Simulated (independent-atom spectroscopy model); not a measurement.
Data sheet for HoZn₂ from an independent-atom model

Density 8.195 g/cm³ (from a cell in the Crystallography Open Database); formula mass 296 g/mol; mass fractions Ho 55.8 %, Zn 44.2 %.

**X-ray optical constants.** Computed refractive index n = 1 − δ + iβ (Henke tables, independent atoms, no near-edge structure). The attenuation length counts photoabsorption alone, and no critical angle is given where β exceeds 0.3 δ.

| hν (eV) | δ | β | attenuation length (μm) | critical angle (°) |
| --- | --- | --- | --- | --- |
| 183.3 | 1.559e-02 | 1.632e-02 | 0.0330 | – |
| 559 | 2.774e-03 | 9.841e-04 | 0.179 | – |
| 676.8 | 1.904e-03 | 5.697e-04 | 0.256 | 3.54 |
| 976 | 7.360e-04 | 1.949e-04 | 0.519 | 2.20 |
| 1253.6 | 5.306e-04 | 2.800e-04 | 0.281 | – |
| 2100 | 2.958e-04 | 1.093e-04 | 0.430 | – |
| 2293.2 | 2.565e-04 | 8.327e-05 | 0.517 | – |
| 6403.8 | 3.347e-05 | 2.202e-06 | 7.00 | 0.469 |
| 12398.4 | 9.377e-06 | 1.052e-06 | 7.56 | 0.248 |

The total electron density is 2.12 per Å³.

**Photoelectron survey.** Simulated without chemical shifts from Dirac-Slater cross sections, dipole angular factors and TPP-2M paths; analyser transmission is flat. The TPP-2M gap parameter is set to 0, which shortens the paths if the solid is an insulator. At this photon energy non-dipole terms are ignored and TPP-2M is extrapolated. Listed are full shells bound by more than 14 eV, with kinetic energy above 150 eV and area above 1 % of the strongest (a doublet is listed only if both partners pass the cuts on binding and kinetic energy, and then whole if its stronger partner passes 1 %); Auger lines and the 2s levels of N, O and F are left out, and shallow levels are bands in real solids.

Conditions: photon energy 5414.7 eV, 45° between source and analyser.

```
binding energy (eV)  assignment  relative intensity
               24.1    Ho 5p3/2                 3.7
               30.8    Ho 5p1/2                 2.2
               49.3       Ho 5s                 2.4
               88.6    Zn 3p3/2                 9.9
               91.4    Zn 3p1/2                 5.3
              139.8       Zn 3s                11.7
              160.0       Ho 4d                36.9
              308.2    Ho 4p3/2                28.2
              343.5    Ho 4p1/2                15.8
              432.4       Ho 4s                13.3
             1021.8    Zn 2p3/2                67.7
             1044.9    Zn 2p1/2                36.4
             1196.2       Zn 2s                65.6
             1351.0    Ho 3d5/2                98.4
             1392.0    Ho 3d3/2                70.7
             1741.0    Ho 3p3/2               100.0
             1923.0    Ho 3p1/2                52.5
             2128.0       Ho 3s                36.5
```
